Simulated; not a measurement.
hypothetical SnSe$_{2}$ (2H-MoS2 type, space group P6_3/mmc)

```
CELL_PARAMETERS angstrom
      3.79559     0.00000     0.00000
     -1.89780     3.28708     0.00000
      0.00000     0.00000    12.02539
ATOMIC_POSITIONS crystal
  Sn 0.33333 0.66667 0.25000
  Sn 0.66667 0.33333 0.75000
  Se 0.33333 0.66667 0.60782
  Se 0.66667 0.33333 0.10782
  Se 0.66667 0.33333 0.39218
  Se 0.33333 0.66667 0.89218
```

Grid over V/V₀ and (c/a)/(c/a)₀, subscript 0 meaning the relaxed cell; the conventional c axis lies along z; no internal relaxation.

Calculation: r2SCAN+rVV10 (plane waves to 500 eV, PAW, scalar-relativistic). k mesh 14×14×4 (Γ-centred), Fermi-Dirac smearing 0.05 eV. Compression counts positive. As the atoms are clamped, bonds stretch with the cell, which overstates energies and stresses. With partly filled bands, the response to shear is sensitive to the k mesh, so small differences along c/a are uncertain. SnSe2 was placed on the 2H-MoS2 prototype; in this space group it isn't among the measured cells at hand, so it is a hypothetical phase, unless it forms under other conditions; the measured ambient cells at hand have space group No. 164. SnSe2 was relaxed with its symmetry unable to fall. The last digit holds for this mesh only.

Changes of σzz (GPa) from the point V/V₀ = 1.000, (c/a)/(c/a)₀ = 1.000 when one coordinate moves alone (two changes are said to add if the coupling is within 5 % of the smaller one, nearly so within 20 %):

| point | change |
|---|---|
| V/V₀ = 1.000, (c/a)/(c/a)₀ = 0.880 | 10.06 |
| V/V₀ = 1.000, (c/a)/(c/a)₀ = 0.940 | 5.36 |
| V/V₀ = 0.920, (c/a)/(c/a)₀ = 1.000 | 8.20 |
| V/V₀ = 0.960, (c/a)/(c/a)₀ = 1.000 | 3.64 |
| V/V₀ = 1.040, (c/a)/(c/a)₀ = 1.000 | -2.91 |
| V/V₀ = 1.080, (c/a)/(c/a)₀ = 1.000 | -5.22 |
| V/V₀ = 1.000, (c/a)/(c/a)₀ = 1.060 | -4.96 |
| V/V₀ = 1.000, (c/a)/(c/a)₀ = 1.120 | -8.35 |

What is the change at V/V₀ = 0.960, (c/a)/(c/a)₀ = 0.940, where both move, and how far is it from the sum?

The sum of the single changes is 3.64 + (5.36) = 9.00; the calculation gives 9.45, so the coupling contributes 0.45 (under 20 % of the smaller single change, nearly additive).

(A scan under strain: stresses follow from slopes of the energy per volume, elastic moduli from its curvatures.)
